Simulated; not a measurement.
The relaxed structure here is a generated cell of Sn: the first start was made by placing the elements on the sites of a structure type, and the end was not matched to a known phase here, so it may be hypothetical. Known forms of Sn include space group No. 141, 227.

The end point of a relaxation of Sn. All values below come from PBEsol (plane waves to 420 eV, PAW, scalar-relativistic).

```xyz
6
Lattice="8.4374 0.0000 0.0000 -4.2187 7.3070 0.0000 0.0000 0.0000 4.6984" Properties=species:S:1:pos:R:3 pbc="T T T"
Sn     0.0000     6.5367     1.1746
Sn     2.7765     3.2683     3.5238
Sn    -1.4422     4.0387     1.1746
Sn     4.2187     0.7703     3.5238
Sn     1.4422     4.0387     1.1746
Sn     5.6609     3.2683     3.5238
```

Task: Find the space group and the Wyckoff positions (tolerance 0.01 Å).

Result: Space group P6₃/mmc (No. 194); a = b = 8.4374 Å, c = 4.6984 Å, α = β = 90.00°, γ = 120.00°

```tsv
atom	site	symmetry	x	y	z
Sn	6h	mm2	0.1054	0.5527	0.2500
```

This is the AFLOW prototype A_hP6_194_h (as in C).

Task: Give the shortest distances between elements (the closest pairs, up to four, under 3.6 Å).

Result: Sn–Sn 2.81 Å.

- Volume per atom: 48.28 Å³
- Density: 4.08 g/cm³
- Band gap: zero (metallic)

No spin polarisation in the result.

The run could not lose the symmetry of its start: the end is stationary, and may be a saddle point rather than a minimum.
